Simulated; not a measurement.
The relaxed structure here is a generated cell of TiOs: the first start was made by placing the elements on the sites of a structure type, and the end was not matched to a known phase here, so it may be hypothetical.

The end point of a relaxation of TiOs. Space group Cmcm (No. 63). All values below come from PBEsol (plane waves to 420 eV, PAW, scalar-relativistic).

```xyz
4
Lattice="1.3907 -2.5198 0.0000 1.3907 2.5198 0.0000 0.0000 0.0000 8.3937" Properties=species:S:1:pos:R:3 pbc="T T T"
Ti     1.3907    -1.3887     2.0984
Ti     1.3907     1.3887     6.2953
Os     1.3907     0.0000     4.1969
Os     1.3907     0.0000     0.0000
```

- Volume per atom: 14.71 Å³
- Band gap: zero (metallic)
- Density of states at the Fermi level: about 1.0 states/eV/atom (0.05 eV Fermi–Dirac broadening, 19×19×6 k-mesh)
- Shortest distances: Os–Ti 2.52 Å; Os–Os 2.78 Å; Ti–Ti 2.78 Å
- k-mesh: 19×19×6

No spin polarisation in the result.

The run could not lose the symmetry of its start, so the end can be a saddle point.

It was reached from a disturbed copy of a P6₃mc (No. 186) cell, against which it lies -0.39 eV/atom.
